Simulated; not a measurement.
TaAl:
```
CELL_PARAMETERS angstrom
      0.00000     2.61558     2.61558
      2.61558     0.00000     2.61558
      2.61558     2.61558     0.00000
ATOMIC_POSITIONS crystal
  Ta 0.00000 0.00000 0.00000
  Al 0.50000 0.50000 0.50000
```

Relaxed with PBEsol. Special points in fractions of this cell's reciprocal vectors: Γ (0.000, 0.000, 0.000); X (0.500, 0.000, 0.500); U (0.625, 0.250, 0.625); K (0.375, 0.375, 0.750); L (0.500, 0.500, 0.500); W (0.500, 0.250, 0.750).

Task: List the band energies nearest the Fermi level at these points for the unnamed program at the PBEsol level (PAW).

Result: In eV from the Fermi level; about four levels below and three above (degenerate sets whole), none deeper than 8.9 eV; … stands for higher levels left out; points with the same levels are listed once.

```csv
k,below,above
Γ,-0.58 -0.58 -0.58,0.14 0.14 …
X,-5.82 -2.58 -2.36,1.28 1.93 1.93
U,-5.13 -3.21 -2.49 -0.56,0.41 2.27 3.59
L,-5.31 -4.50 -1.74 -1.74,2.13 2.13 2.86
W,-4.94 -2.58 -2.58 -2.04,1.76 2.81 2.82 2.82
```

Space group Fm-3m (rock salt). The start of the workflow was typed in or built on a structure type; neither database checked (COD, Materials Project) lists it. Whether it is the stable phase at ambient conditions was not checked. The PBEsol relaxation kept the symmetry of its start. At this level the phase is mechanically unstable. No spin polarisation was allowed. Its formation energy is positive at this level, so the cell may be metastable or incomplete. Scalar-relativistic: spin–orbit coupling is off unless named, which matters more the heavier the elements.

Potentials: the earlier of the program's two PAW sets. The files were generated under PBE; for other functionals the program regenerates the frozen cores, and for LDA and PBEsol the local potential too.
